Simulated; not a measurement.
Relaxed-ion elastic tensor of Ag (diamond, Fd-3m) in GPa (Voigt order), PBEsol (plane waves, PAW); density 6.50 g/cm³, 27.56 Å³ per atom.

|  | 1 | 2 | 3 | 4 | 5 | 6 |
|---|---|---|---|---|---|---|
| 1 | 33.1 | 45.4 | 45.4 | 0.0 | 0.0 | 0.0 |
| 2 | 45.4 | 33.1 | 45.4 | 0.0 | 0.0 | 0.0 |
| 3 | 45.4 | 45.4 | 33.1 | 0.0 | 0.0 | 0.0 |
| 4 | 0.0 | 0.0 | 0.0 | -13.3 | 0.0 | 0.0 |
| 5 | 0.0 | 0.0 | 0.0 | 0.0 | -13.3 | 0.0 |
| 6 | 0.0 | 0.0 | 0.0 | 0.0 | 0.0 | -13.3 |

Q: Is the crystal mechanically stable?

A: No: the smallest eigenvalue of C is -13.3 GPa.

The start of the workflow was typed in or built on a structure type; neither database checked (COD, Materials Project) lists it. It is not the phase usual at ambient conditions (space group No. 225). The PBEsol relaxation kept the symmetry of its start. At this level the phase is mechanically unstable. No spin polarisation was allowed. As this level gives no gap, shear constants depend on the k-mesh and smearing (Fermi–Dirac, 0.1 eV here).

Potentials: the earlier of the program's two PAW sets. The files were generated under PBE; for other functionals the program regenerates the frozen cores, and for LDA and PBEsol the local potential too.
